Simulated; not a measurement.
MnO2:
```
MnO2
1.0
    3.08919    -3.08919     0.00000
    3.08919     3.08919     0.00000
    0.00000     0.00000     2.85612
Mn O
2 4
Cartesian
  0.00000   0.00000   0.00000
  3.08919   0.00000   1.42806
  4.29094   0.00000   0.00000
  3.08919  -1.88745   1.42806
  1.88745   0.00000   0.00000
  3.08919   1.88745   1.42806
```
The run is spin-polarised; directions of the spins, atom by atom: ↑ ↓ 0 0 0 0.

Relaxed with HSE06.

**Question.** Give the Bader charges and basin volumes of the independent atoms, DFT-HSE06 with PAW potentials.

**Answer.** 

```
atom  Bader charge (e)  Bader volume (Å³)
----  ----------------  -----------------
Mn1              +2.10                6.4
O3               -1.05               10.4
```

Space group P4_2/mnm (rutile). The HSE06 relaxation kept the symmetry of its start, as lowered by the spin order. The final state is antiferromagnetic, chosen from 5 collinear starts compared with r²SCAN (ties went to the first, and starts can fall back to one state), not a proven ground state. Textbook magnetic order: helical. Other orbital occupations within this spin state were not tried.

Potentials: the later of the program's two PAW sets.
